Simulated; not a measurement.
B$_{2}$O$_{3}$:
```
CELL_PARAMETERS angstrom
      4.34806     0.00000     0.00000
     -2.17403     3.76553     0.00000
      0.00000     0.00000     8.36914
ATOMIC_POSITIONS crystal
  B  0.76774 0.60150 0.77479
  B  0.39850 0.16623 0.10812
  B  0.83377 0.23226 0.44146
  B  0.60150 0.76774 0.22521
  B  0.16623 0.39850 0.89188
  B  0.23226 0.83377 0.55854
  O  0.14690 0.54905 0.46028
  O  0.45095 0.59785 0.79362
  O  0.40215 0.85310 0.12695
  O  0.54905 0.14690 0.53972
  O  0.59785 0.45095 0.20638
  O  0.85310 0.40215 0.87305
  O  0.00000 0.84080 0.66667
  O  0.15920 0.15920 0.00000
  O  0.84080 0.00000 0.33333
```

Cartesian axes are those of the cell as given.

Give the high-frequency dielectric tensor and the Born effective charge tensors of the independent atoms from DFPT, plane-wave PAW PBEsol.


ε∞:
```
2.90  0.00  0.00
0.00  2.90  0.00
0.00  0.00  2.85
```
Z* of atom 1 (B), rows: field, columns: displacement, in e:
```
 3.20  -0.08   0.10
 0.17   1.92  -0.41
-0.33  -0.84   2.31
```
Z* of atom 7 (O), rows: field, columns: displacement, in e:
```
-1.09  -0.56   0.03
-0.47  -2.53  -0.56
 0.15  -0.73  -1.36
```
Z* of atom 13 (O), rows: field, columns: displacement, in e:
```
-1.67  -0.28   0.60
-0.28  -1.34   0.35
 0.96   0.55  -1.90
```


Space group P3_121. The workflow started from a Materials Project entry (that database holds measured and hypothetical structures alike); the Crystallography Open Database files this formula in space group No. 152, but the cells were not matched. Its standing as an ambient phase is unchecked. The cell was relaxed with PBEsol under the symmetry of its start; phonons on a q-mesh show no instability.

Potentials: the earlier of the program's two PAW sets. The files were generated under PBE; for other functionals the program regenerates the frozen cores, and for LDA and PBEsol the local potential too.
